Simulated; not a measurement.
Here is the system:

GdSF:
```yaml
crystal:
  lattice:
    - [3.83554, 0.00000, 0.00000]
    - [0.00000, 3.83554, 0.00000]
    - [0.00000, 0.00000, 6.85928]
  atoms:
    - { symbol: S, position: [0.50000, 0.00000, 0.64652], spin: 0.0 }
    - { symbol: S, position: [0.00000, 0.50000, 0.35348], spin: 0.0 }
    - { symbol: F, position: [0.00000, 0.00000, 0.00000] }
    - { symbol: F, position: [0.50000, 0.50000, 0.00000] }
    - { symbol: Gd, position: [0.50000, 0.00000, 0.22868], spin: 7.0 }
    - { symbol: Gd, position: [0.00000, 0.50000, 0.77132], spin: 7.0 }
```

This is the r²SCAN-relaxed structure. Tensor components refer to the Cartesian frame of this cell.

**Question.** All from the unnamed program at the r²SCAN level (PAW), unless another level is named. Two bands are degenerate at the valence-band edge. Predict the hole effective mass of the one that is heavier along x.

**Answer.** 0.43 along x, 6.8 along z (mₑ).

**Question.** What about the electron effective mass?

**Answer.** 0.30, 0.30, 0.93 mₑ (principal values).

**Question.** Predict the band gap.

**Answer.** 1.44 eV (direct).

**Question.** Give the valence-band maximum.

**Answer.** at Γ.

**Question.** Next, the weight of the valence-edge state by species (Voronoi cells)?

**Answer.** S 88 %, Gd 10 %, F 2 %.

Space group P4/nmm. The workflow started from an entry of the Crystallography Open Database (COD). Its standing as an ambient phase is unchecked. The r²SCAN relaxation kept the symmetry of its start; its stability against distortions is not shown here. Magnetic state: ferromagnetic, chosen from 2 collinear starts compared on coarse meshes (ties went to the first, and starts can fall back to one state), not a proven ground state. The 4f shell of Gd³⁺ is half filled with parallel spins, which leaves no choice of orbital occupation within it. No Hubbard U is applied. Scalar-relativistic: spin–orbit coupling is off unless named, which matters more the heavier the elements.

Potentials: the later of the program's two PAW sets.
